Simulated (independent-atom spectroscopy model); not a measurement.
**La₂O₃: neutron scattering length density**

Material: La₂O₃, density 6.51 g/cm³ (nominal value). Computed from tabulated neutron scattering lengths and cross sections; absorption goes as the wavelength, and magnetic scattering is left out.

Wavelength 2.5 Å.

* Scattering length density: 4.08 × 10⁻⁶ Å⁻²
* Critical q: 0.0143 Å⁻¹
* Absorption coefficient: 0.300 cm⁻¹
* Incoherent coefficient: 0.0272 cm⁻¹
* N × coherent cross section (no crystal structure): 0.358 cm⁻¹
* 1/e length, absorption and incoherent: 30.6 mm
* X-ray scattering length density at Cu Kα (rₑNΣf₁, Henke): 45.9 × 10⁻⁶ Å⁻²
